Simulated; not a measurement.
Here is the system:

ZnO (rock salt, Fm-3m), a = b = c = 4.267 Å, α = β = γ = 90.00°; the cell used has 2 atoms.

This is the r²SCAN-relaxed structure.

Q: All from plane-wave PAW r²SCAN, unless another level is named. Give the band gap.

A: 1.57 eV (indirect).

Q: Give the electron effective mass.

A: 0.21 mₑ (isotropic).

Q: What about the valence-band maximum?

A: at L.

This is a known high-pressure phase of the composition, computed here at zero pressure and temperature. The cell was relaxed with r²SCAN under the symmetry of its start; phonons on a q-mesh show no instability.

Potentials: the later of the program's two PAW sets.
